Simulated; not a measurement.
Monolayer W$_{2}$CH$_{2}$O$_{2}$ (M2XT2 MXene (fcc sites)-type, P-3m1 in the vacuum cell, 7 atoms) under equal strain ε along x and y, atoms relaxed, plane-wave PAW r²SCAN+D4. Strained cells keep size and symmetry, so buckling is not allowed; words on stability below refer to the unstrained layer.

| ε (%) | tension xx (N/m) |
|---|---|
| -4 | -13.96 |
| -2 | -6.00 |
| 0 | -0.01 |
| 2 | ? |
| 4 | 8.17 |

Question: Fit the shown tensions and predict the withheld one.

Answer: A parabola gives σ = 0.11 + 275.7ε + (-1863)ε² N/m, whose slope estimates C11 + C12. At ε = 0.02 that is 4.88 N/m. The run itself gave 4.67 N/m.

The layer was typed in or built on a layer type; whether it exists free-standing was not checked. Symmetry was held in the r²SCAN+D4 relaxation; whether a distortion lowers the energy is not shown. The run is not spin-polarised. No Hubbard U is applied. Scalar-relativistic: spin–orbit coupling is off unless named, which matters more the heavier the elements.

Potentials: the later of the program's two PAW sets.
